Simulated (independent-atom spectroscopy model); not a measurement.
**NaLiTi₃O₇: microprobe k-ratios**

Material: NaLiTi₃O₇, density 3.486 g/cm³ (from a DFT-relaxed cell). Simulated microprobe data: single-scattering Monte Carlo (8000 tracks, Dirac elastic cross sections, Joy-Luo stopping), k-ratios against notional pure-element standards, absorption on the way out, no fluorescence or Coster-Kronig feeding. H to Be give no line. Absorption of lines under 1 keV comes from tables that are poor there, so their k-ratios are uncertain by tens of per cent; lines near an edge of the matrix are ill-defined too.

Beam 15 keV at normal incidence, take-off angle 52.5°.

```
 line  mass share (%)  k-ratio  k / mass fraction  escaping fraction  mean depth (nm)
Na Kα             8.1   0.0397               0.49               0.42              550
Ti Kα            50.3    0.451               0.90               0.98              430
 O Kα            39.2    0.102               0.26               0.17              570
```

Run: 0.47 s of CPU time on 1 thread of Intel(R) Xeon(R) Processor @ 2.60GHz (shared host), peak memory 0.87 GiB. The time includes the standards where they had not yet been cached.
